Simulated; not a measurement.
## Is this ScAl₅ stable against decomposition?

Method: DFT PBE, scalar-relativistic, plane waves, PAW. Settings: cutoff 420 eV, Γ-centred meshes spaced at most about 0.3 Å⁻¹, and about 0.25 Å⁻¹ or finer for metals (2π included), Gaussian smearing. No spin polarisation.

Formation energies are uncorrected and refer to the elements' standard structures at the same level.

All energies are static (0 K, no zero-point motion).

The competitors are the elements and 5 reference phases of this chemical system (from databases or known types: Sc2Al, Sc3Al, ScAl, ScAl2, ScAl3), relaxed at the same level; other known phases may be missing.

The candidate was reached from: Sc and Al ordered on fcc sites.

```xyz
6
Lattice="3.0288 0.0000 0.0000 -1.5144 2.6230 0.0000 0.0000 0.0000 13.6307" Properties=species:S:1:pos:R:3 pbc="T T T"
Sc    0.0000    0.0000    0.0000
Al    0.0000    1.7487    2.4183
Al    1.5144    0.8743    4.6259
Al    0.0000    0.0000    6.8153
Al    0.0000    1.7487    9.0047
Al    1.5144    0.8743   11.2123
```

**Question.** Into what would it decompose?

**Answer.** Its formation energy is -0.045 eV/atom. The lowest competing mixture at this composition is this:

| phase | space group | source | share of atoms | ΔE_f (eV/atom) |
| --- | --- | --- | --- | --- |
| Al | - | element | 0.3333 | 0.000 |
| ScAl3 | Pm-3m (No. 221) | Materials Project | 0.6667 | -0.453 |

The mixture lies at -0.302 eV/atom, and the candidate lies 0.26 eV/atom above it. The candidate matches no cell in the subsets of the Crystallography Open Database and the Materials Project at hand. A phase this far over the hull is unlikely to be made.
